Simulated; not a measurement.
According to r²SCAN+D4 in a plane-wave PAW code, TlI in the CsCl type structure (Pm-3m) relaxes to a = 4.245 Å. Tl has 8 nearest neighbours from 3.68 Å (cubic); I has 8 nearest neighbours from 3.68 Å (cubic). Against the elements it lies at -0.75 eV/atom, with no fitted shifts.

It is gapped at this level: 2.07 eV (indirect). The valence maximum lies on the Γ–R line, 34 % of the way from Γ and the conduction minimum at R. The screened hybrid HSE06 puts the gap at 2.38 eV. Gap from r²SCAN+D4 with spin–orbit coupling: 1.20 eV. The hole mass is 0.27, 1.5, 1.5 mₑ (principal values).

Bader charges are Tl +0.62, I -0.62 e.

The workflow started from a Materials Project entry (that database holds measured and hypothetical structures alike); the Crystallography Open Database files this formula in space group No. 221, but the cells were not matched. Whether it is the stable phase at ambient conditions was not checked. The r²SCAN+D4 relaxation kept the symmetry of its start; whether a distortion lowers the energy is not shown. The references are the lowest solids computed at this level, not always the standard phases. Spin–orbit coupling is left out wherever it is not named.

Potentials: the later of the program's two PAW sets.
